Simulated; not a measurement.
With PBE in a plane-wave PAW code, MoIr in the orthorhombic phase (Pmma; Mo on 2e, Ir on 2f) relaxes to a = 4.455 Å, b = 2.773 Å, c = 4.845 Å. Mo has 12 nearest neighbours from 2.73 Å (anticuboctahedral); Ir has 12 nearest neighbours from 2.73 Å (anticuboctahedral). Against the elements it lies at -0.33 eV/atom, with no fitted shifts.

Electronic character: metallic (no gap).

The first step of the workflow began from a Materials Project structure, measured or hypothetical; the Crystallography Open Database files this formula in space group No. 51, but the cells were not matched. Its standing as an ambient phase is unchecked. The PBE relaxation kept the symmetry of its start; whether a distortion lowers the energy is not shown. The run is not spin-polarised. Axis ratios of metals converge slowly with the k-mesh, so a and c are less sure than the volume. The references are the lowest solids computed at this level, not always the standard phases. Spin–orbit coupling is left out wherever it is not named.

Potentials: the later of the program's two PAW sets.
